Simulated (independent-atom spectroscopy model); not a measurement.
DyFe₅: ion backscattering

Material: DyFe₅, density 8.605 g/cm³ (from a cell in the Crystallography Open Database). Simulated ion backscattering from a thin film (Rutherford cross sections with L'Ecuyer screening, mean atomic weights, no energy loss or resonances); ideal resolution, and atoms about as light as the ion give no peak.

Conditions: 1.5 MeV ⁴He ions, scattering angle 170°.

```csv
energy (keV),assignment,relative intensity,kinematic factor,cross section (b/sr)
1128,Fe,77.9,0.7520,1.56
1360,Dy,100.0,0.9068,10.0
```
